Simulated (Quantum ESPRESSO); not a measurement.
**Ca₃PN (Pm-3m) under strain**

```xyz
5
Lattice="4.7117 0.0000 0.0000 0.0000 4.7117 0.0000 0.0000 0.0000 4.7117" Properties=species:S:1:pos:R:3 pbc="T T T"
Ca     2.3558     0.0000     2.3558
Ca     0.0000     2.3558     2.3558
Ca     2.3558     2.3558     0.0000
P      0.0000     0.0000     0.0000
N      2.3558     2.3558     2.3558
```
The cell was made here from a computed Materials Project entry: atoms relaxed in the unchanged cell (PBE without dispersion, pw.x of a modified build of Quantum ESPRESSO, symmetry kept). The parent is Ca3PN in Pm-3m; whether this form has been observed was not checked. Stability against distortions was not tested.

The last row's change in full: strained by +2 % along the cube axis and by -1 % across it, atoms relaxed (PBE, pw.x of Quantum ESPRESSO); the other rows go along the same path.

Method: field gradients by PBE PAW (JTH datasets; density from pw.x of Quantum ESPRESSO, gradients reconstructed from it by a script), 25 Ha, k-mesh 5×5×5 through Γ. Values are those of the named site's first atom. Cores are frozen. Against all-electron runs on small test molecules, this scheme's |Vzz| missed by under 1 % on N. Ca, P had no test against all-electron runs.

Unchanged cell: Vzz Ca1 (a.u.) = -1.142, Vzz Ca2 (a.u.) = -1.142, Vzz P (a.u.) = 0.000, Vzz N (a.u.) = 0.000.

How do these values move along the path (axial strain (%): -2, +2)?


| axial strain (%) | Vzz Ca1 (a.u.) | Vzz Ca2 (a.u.) | Vzz P (a.u.) | Vzz N (a.u.) |
|---|---|---|---|---|
| -2 | -1.055 | -1.325 | -0.078 | -0.084 |
| 0 | -1.142 | -1.142 | 0.000 | 0.000 |
| +2 | -1.232 | -0.971 | 0.078 | 0.080 |

As single numbers, gradients under 0.02 a.u. lie near what cutoff and mesh leave (some 0.003 a.u. in our sweeps); these rows share cutoff and mesh counts, so their differences are steadier.
